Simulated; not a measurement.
Input:

MgSe:
```cif
data_MgSe
_chemical_formula_sum 'Se1 Mg1'
_space_group_name_H-M_alt 'P 1'
_space_group_IT_number 1
_cell_length_a 3.86945
_cell_length_b 3.86945
_cell_length_c 3.86945
_cell_angle_alpha 60.000
_cell_angle_beta 60.000
_cell_angle_gamma 60.000
loop_
_space_group_symop_operation_xyz
  'x, y, z'
loop_
_atom_site_label
_atom_site_type_symbol
_atom_site_fract_x
_atom_site_fract_y
_atom_site_fract_z
_atom_site_occupancy
Se1 Se 0.00000 0.00000 0.00000 1
Mg1 Mg 0.50000 0.50000 0.50000 1
```

This is the r²SCAN-relaxed structure.

**Question.** All from plane-wave PAW r²SCAN, unless another level is named. Predict the hole effective mass with spin–orbit coupling, band 1 of 2 at the edge.

**Answer.** 0.77 along [100], 1.5 along [110], 2.1 along [111] (mₑ).

**Question.** Predict the band gap.

**Answer.** 2.48 eV (indirect).

**Question.** What about the HSE06 gap on the r²SCAN cell?

**Answer.** 2.66 eV.

Space group Fm-3m (rock salt). Symmetry was held in the r²SCAN relaxation. Spin–orbit coupling is left out wherever it is not named.

Potentials: the later of the program's two PAW sets.
